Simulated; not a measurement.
In DFT-r²SCAN with PAW potentials, AlBRu in the orthorhombic phase (Cmcm; Al on 4c, B on 4c, Ru on 4c) relaxes to a = 3.235 Å, b = 13.463 Å, c = 3.057 Å. Against the elements it lies at -0.24 eV/atom, with no fitted shifts.

Electronic character: metallic (no gap).

Bader charges are Al +1.66, B -0.51, Ru -1.16 e.

The start of the workflow was typed in or built on a structure type; neither database checked (COD, Materials Project) lists it. Its standing as an ambient phase is unchecked. The r²SCAN relaxation kept the symmetry of its start; its stability against distortions is not shown here. No spin polarisation was allowed. The references are the lowest solids computed at this level, not always the standard phases. Spin–orbit coupling is left out wherever it is not named.

Potentials: the earlier of the program's two PAW sets. The files were generated under PBE; for other functionals the program regenerates the frozen cores, and for LDA and PBEsol the local potential too.
